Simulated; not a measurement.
HgF2:
```
HgF2
1.0
    0.00000     2.82221     2.82221
    2.82221     0.00000     2.82221
    2.82221     2.82221     0.00000
Hg F
1 2
Direct
  0.00000   0.00000   0.00000
  0.75000   0.75000   0.75000
  0.25000   0.25000   0.25000
```

Relaxed with PBE. Special points in fractions of this cell's reciprocal vectors: Γ (0.000, 0.000, 0.000); X (0.500, 0.000, 0.500); U (0.625, 0.250, 0.625); K (0.375, 0.375, 0.750); L (0.500, 0.500, 0.500); W (0.500, 0.250, 0.750).

Q: List the band energies nearest the valence-band maximum at these points for the unnamed program at the PBE level (PAW).

A: In eV from the valence-band maximum; about four levels below and three above (degenerate sets whole), none deeper than 8.9 eV; … stands for higher levels left out; points with the same levels are listed once.

```
k                             below  above
-  --------------------------------  -----
Γ  -1.19 -1.19 -1.19 0.00 0.00 0.00      …
X           -2.52 -0.82 -0.11 -0.11      …
U           -1.79 -1.12 -0.48 -0.13      …
L           -1.88 -1.88 -0.07 -0.07      …
W           -1.34 -1.34 -0.89 -0.04      …
```

Space group Fm-3m (fluorite). The workflow started from a Materials Project entry (that database holds measured and hypothetical structures alike); the Crystallography Open Database files this formula in space group No. 225, but the cells were not matched. Whether it is the stable phase at ambient conditions was not checked. The PBE relaxation kept the symmetry of its start; whether a distortion lowers the energy is not shown. Scalar-relativistic: spin–orbit coupling is off unless named, which matters more the heavier the elements.

Potentials: the later of the program's two PAW sets.
